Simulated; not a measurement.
# ThPb (NaTl-type structure)

Computed with an electronic-structure code (plane waves, PAW, 420 eV cutoff): PBEsol, scalar-relativistic, no spin polarisation, 8×8×8 k-mesh, Gaussian smearing of 0.05 eV; PAW files: the program's generated set soft_2.

Space group Fd-3m:1 (No. 227). a = 7.786 Å, b = 7.786 Å, c = 7.786 Å, α = 90.00°, β = 90.00°, γ = 90.00°
```tsv
atom	site	symmetry	x	y	z
Th	8a	-43m	0.2500	0.2500	0.2500
Pb	8b	-43m	0.0000	0.0000	0.5000
```

The start was a prototype's sites filled with these elements. The Crystallography Open Database lists the compound in space group I41/amd, so this is a trial structure.

The cell above was scaled in volume, its shape and atoms being fixed by the lattice's symmetry. Energies are counted from the cell above.

Cell and atoms are those of this level's equilibrium.

| V (Å³/atom) | ΔE (meV/atom) | P (GPa) |
| --- | --- | --- |
| 28.32 | 10.2 | 2.9 |
| 28.91 | 2.4 | 1.4 |
| 29.50 | 0.0 | 0.0 |
| 30.09 | 2.5 | -1.2 |
| 30.68 | 9.2 | -2.3 |

What do the points give for the equilibrium volume, the bulk modulus and its pressure derivative (third-order Birch–Murnaghan)?

V0 = 29.49 Å³/atom, B0 = 65 GPa, B0′ isn't fixed: the energies give 4.5, and a fit of the pressures differs by over 0.35.

B0·V0 = 65.5 GPa × 29.49 Å³ = 12.05 eV/atom sets the scale: near the minimum ΔE ≈ ½ B0 V0 x², with x = V/V0 − 1, and a pressure of 0.7 GPa squeezes the volume by about 1 %. At the ends of the curve: x = −4.0 % predicts 9.4 meV/atom and the run gives 10.2; x = +4.0 % predicts 9.9 meV/atom and the run gives 9.2. The lopsidedness is anharmonic: atoms resist being pushed together more than being pulled apart.

For elements this heavy, spin–orbit coupling would shift levels and gaps; it isn't included here. The run is a metal.

Run times: 5 of the runs behind this (PBEsol single point; inputs of 4 atoms) needed 3.6 to 12 s of wall time each (median 3.8 s), on 4 threads (processor not recorded). The program was a development build.
